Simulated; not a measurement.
PdRhN2:
```xyz
4
Lattice="1.4923 0.8616 6.1331 -1.4923 0.8616 6.1331 0.0000 -1.7232 6.1331" Properties=species:S:1:pos:R:3 pbc="T T T"
Rh     0.0000     0.0000     9.1996
Pd     0.0000     0.0000     0.0000
N      0.0000     0.0000    16.4401
N      0.0000     0.0000     1.9592
```

Relaxed with PBE. Special points in fractions of this cell's reciprocal vectors: Γ (0.000, 0.000, 0.000); T (0.500, 0.500, 0.500); H2 (0.820, 0.180, 0.500); H0 (0.500, -0.180, 0.180); L (0.500, 0.000, 0.000); S0 (0.340, -0.340, 0.000); S2 (0.660, 0.000, 0.340); F (0.500, 0.000, 0.500).

**Question.** List the band energies nearest the Fermi level at these points for PBE (plane waves, PAW).

**Answer.** In eV from the Fermi level; about four levels below and three above (degenerate sets whole), none deeper than 8.9 eV; … stands for higher levels left out; points with the same levels are listed once.

```csv
k,below,above
Γ,-1.79 -1.79 -1.27 -0.71 -0.71,4.26 4.26 …
T,-2.41 -2.41 -2.23 -2.23 -0.02,0.47 0.47 3.73 3.73
H2,-1.97 -1.38 -1.27 -0.75,0.06 1.54 3.32
L,-1.11 -0.72 -0.32 -0.18,1.43 3.38 3.66
S0,-2.00 -1.41 -1.14 -0.85,0.14 1.51 3.37
F,-1.80 -1.10 -0.72 -0.12,1.19 3.89 3.99
```

Space group R-3m. The start of the workflow was typed in or built on a structure type; neither database checked (COD, Materials Project) lists it. Whether it is the stable phase at ambient conditions was not checked. The PBE relaxation kept the symmetry of its start; whether a distortion lowers the energy is not shown. The workflow began spin-polarised and lost its moments. Its formation energy is positive at this level, so the cell may be metastable or incomplete. Scalar-relativistic: spin–orbit coupling is off unless named, which matters more the heavier the elements.

Potentials: the earlier of the program's two PAW sets.
